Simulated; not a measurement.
Here is the system:

ZnGaNO:
```
ZnGaNO
1.0
    3.24267     0.00000     0.00000
   -1.62133     2.80823     0.00000
    0.00000     0.00000     5.25816
Ga N Zn O
1 1 1 1
Cartesian
  0.00000   1.87216   0.11563
  0.00000   1.87216   1.96243
  1.62133   0.93608   2.48162
  1.62133   0.93608   4.65863
```

This is the PBEsol-relaxed structure.

Q: All from PBEsol in a plane-wave PAW code, unless another level is named. Estimate the electronic character.

A: metallic (no gap).

Q: Predict the density of states at the Fermi level.

A: 0.19 states/eV per atom (mean over ±0.08 eV).

Q: And the formation energy from the elements (no fitted shifts)?

A: -0.75 eV/atom.

Q: Next, the gap with spin–orbit coupling?

A: none (metallic).

Space group P3m1. The start of the workflow was typed in or built on a structure type; the Crystallography Open Database copy checked does not list it. Its standing as an ambient phase is unchecked. The cell was relaxed with PBEsol under the symmetry of its start; of distortions, only those at the zone centre were tested. The references are the lowest solids computed at this level, not always the standard phases (solids in place of the gases). Scalar-relativistic: spin–orbit coupling is off unless named, which matters more the heavier the elements.

Potentials: the earlier of the program's two PAW sets. The files were generated under PBE; for other functionals the program regenerates the frozen cores, and for LDA and PBEsol the local potential too.
